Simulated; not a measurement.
Ti₄H₃NS₈ in space group P3m1 (No. 156; Pearson symbol hP16), PBE+D3(BJ) (plane waves, PAW), all energies at zero smearing, with the estimated change up to a 700 eV cutoff added, with one set of potentials and settings (totals compare only within such a set). Cell of 16 atoms (8 S, 4 Ti, 1 N, 3 H): -17667.288 eV.

```tsv
element	reference phase	E (eV/atom)
S	Fddd, 32 atoms in the cell	-902.2562
Ti	P6/mmm, 3 atoms in the cell	-2500.3009
N	P4_2/mnm, 4 atoms in the cell	-384.0790
H	Cmce, 4 atoms in the cell	-15.9001
```

Formation energy per atom, worked out: (-17667.288 − 8×(-902.2562) − 4×(-2500.3009) − 1×(-384.0790) − 3×(-15.9001))/16 = -1.016 eV/atom (-98 kJ per mol of atoms), at 0 K, without zero-point energy or fitted corrections.

The cell is a constructed one: a structure type filled with these elements; neither database checked (COD, Materials Project) lists it. Whether it is the stable phase at ambient conditions was not checked. The PBE+D3(BJ) relaxation kept the symmetry of its start; its stability against distortions is not shown here. No spin polarisation was allowed. The references are the lowest solids computed at this level, not always the standard phases (solids in place of the gases).

Potentials: the later of the program's two PAW sets.
